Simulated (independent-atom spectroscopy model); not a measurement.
Er₂Mn₁₂P₇: electron backscattering and penetration

Material: Er₂Mn₁₂P₇, density 7.517 g/cm³ (from a DFT-relaxed cell). Monte Carlo simulation with 6000 electron tracks, free-atom Dirac elastic cross sections and the Joy-Luo stopping power; no straggling, secondaries or channelling.

Input settings:

```yaml
task: "sem"
elements: ["Er", "Mn", "P"]
counts: [2, 12, 7]
density: 7.517   # g/cm^3
beam_energy: [7, 10, 20]   # keV
tilt: 70   # deg
```

Beam tilt 70° from the normal.

```csv
beam (keV),backscatter coefficient,mean exit energy / beam energy,depth holding 99 % of tracks (nm),median deposition depth (nm),radius holding 90 % of exits (nm)
7,0.58,0.80,190,46,120
10,0.58,0.81,350,83,210
20,0.59,0.82,1100,270,650
```

Run: 0.76 s of CPU time on 1 thread of Intel(R) Xeon(R) Processor @ 2.60GHz (shared host), peak memory 0.87 GiB.
